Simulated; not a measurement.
GeSe:
```
GeSe
1.0
    8.63514     0.00000     0.00000
    0.00000     3.77104     0.00000
    0.00000     0.00000     6.00634
Ge Se
4 4
Cartesian
  4.43400   0.94276   4.56359
  0.11643   0.94276   4.44592
  4.20114   2.82828   1.44275
  8.51871   2.82828   1.56042
  7.14134   0.94276   0.51493
  2.82377   0.94276   2.48824
  1.49379   2.82828   5.49141
  5.81136   2.82828   3.51810
```

Relaxed with r²SCAN. Special points in fractions of this cell's reciprocal vectors: Γ (0.000, 0.000, 0.000); X (0.500, 0.000, 0.000); S (0.500, 0.500, 0.000); Y (0.000, 0.500, 0.000); Z (0.000, 0.000, 0.500); U (0.500, 0.000, 0.500); R (0.500, 0.500, 0.500); T (0.000, 0.500, 0.500).

Question: List the band energies nearest the valence-band maximum at these points for DFT-r²SCAN with spin–orbit coupling with PAW potentials.

Answer: In eV from the valence-band maximum; about four levels below and three above (degenerate sets whole), none deeper than 8.9 eV; points with the same levels are listed once.

```
k                                            below                above
-  -----------------------------------------------  -------------------
Γ                            -1.17 -1.17 0.00 0.00  1.59 1.59 1.96 1.96
X                          -0.29 -0.29 -0.29 -0.29  1.09 1.09 1.09 1.09
S  -2.52 -2.52 -2.52 -2.52 -2.51 -2.51 -2.51 -2.51  1.01 1.01 1.01 1.01
Y                          -2.17 -2.17 -2.17 -2.17  2.01 2.01 2.01 2.01
Z                          -1.26 -1.26 -1.26 -1.26  0.84 0.84 0.84 0.84
U                          -1.39 -1.39 -1.39 -1.39  0.80 0.80 0.80 0.80
R                          -1.69 -1.69 -1.69 -1.69  2.41 2.41 2.41 2.41
T                          -1.70 -1.70 -1.70 -1.70  0.99 0.99 0.99 0.99
```

Space group Pnma. The r²SCAN relaxation kept the symmetry of its start. The volume moved by 50 % from the start of the relaxation.

Potentials: the later of the program's two PAW sets.
